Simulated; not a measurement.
Crystals of one structure type (zinc blende) and one family of elements, relaxed and computed with DFT-r²SCAN with PAW potentials.

| crystal | V (Å³/atom) | B₀ by P(V) fit (GPa) |
|---|---|---|
| BN | 5.87 | 391 |
| GaN | 11.38 | 196 |
| BP | 11.67 | 169 |
| InP | 25.77 | ? |
| InAs | 28.48 | 57.2 |
| GaSb | 28.83 | 52.8 |

Fit a straight line to ln B₀ against ln V and predict the withheld value.

Least squares on the 5 shown rows: ln B₀ = -1.26 × ln V + (8.247), with a scatter of 5 %. For InP this gives 63.6. The run itself gave 68.2, which is above the line by somewhat more than the scatter.

All cells were relaxed under the symmetry of their starts (and spin orders); stability against distortions was not tested throughout. Spin–orbit coupling is left out wherever it is not named.

Potentials: the earlier of the program's two PAW sets.
